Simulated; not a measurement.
Scan of one atom of the cell for ZrN (rock salt)

Relaxed ZrN (rock salt):

```yaml
crystal:
  lattice:
    - [0.00000, 2.29309, 2.29309]
    - [2.29309, 0.00000, 2.29309]
    - [2.29309, 2.29309, 0.00000]
  atoms:
    - { symbol: N, position: [0.00000, 0.00000, 0.00000] }
    - { symbol: Zr, position: [0.50000, 0.50000, 0.50000] }
```

In this cell atom 2 (Zr, nearest neighbour N at 2.293 Å; its periodic images, 3.2 Å or more away, move with it) is moved by s along Cartesian [110], unit vector (0.707, 0.707, 0.000); all other atoms and the cell stay fixed.

Method: r2SCAN (plane waves to 500 eV, PAW, scalar-relativistic). k mesh 14×14×14 (Γ-centred), Fermi-Dirac smearing 0.05 eV. Energies are smeared free energies. Compression counts positive. With partly filled bands, energies and forces of such displacements shift with the k mesh and the smearing. F∥ is the force on the atom along that direction. ZrN is run without spin polarisation. ZrN was relaxed with its symmetry unable to fall. ΔE is measured from the undisplaced structure.

| s (Å) | ΔE (meV/cell) | F∥ (eV/Å) | P (GPa) |
|---|---|---|---|
| -0.460 | 1075 | 4.291 | 22.8 |
| -0.368 | 700 | 3.807 | 15.1 |
| -0.276 | 395 | 2.854 | 8.6 |
| -0.184 | 176 | 1.893 | 3.9 |
| -0.092 | 45 | 0.960 | 1.0 |
| 0.000 | 0 | 0.000 | 0.0 |
| 0.092 | 45 | -0.960 | 1.0 |
| 0.184 | 176 | -1.893 | 3.9 |
| 0.276 | 395 | -2.854 | 8.6 |
| 0.368 | 700 | -3.807 | 15.1 |
| 0.460 | 1075 | -4.291 | 22.8 |

Read from the data:

| Item | Result |
|---|---|
| Energy at s = 0.460 Å | 1075 meV/cell |
| Force along the line at s = -0.460 Å | 4.29 eV/Å |
| Symmetry of the curve | even: the same for both signs |
| Shape of the curve | a single well with its minimum at or next to zero displacement |
| Force constant k = d²E/ds² at s = 0 (finite differences) | 10.5 eV/Å² |
| Harmonic estimate at the end of the scan | ½ks² = 1109 meV/cell against the computed 1075 meV/cell, so the well is close to harmonic there |
| Zone-centre optical wavenumber from k | 485 cm⁻¹ |

(For displaced atoms, the force is minus the slope of the energy, and its curvature is a force constant, which sets phonon frequencies.)
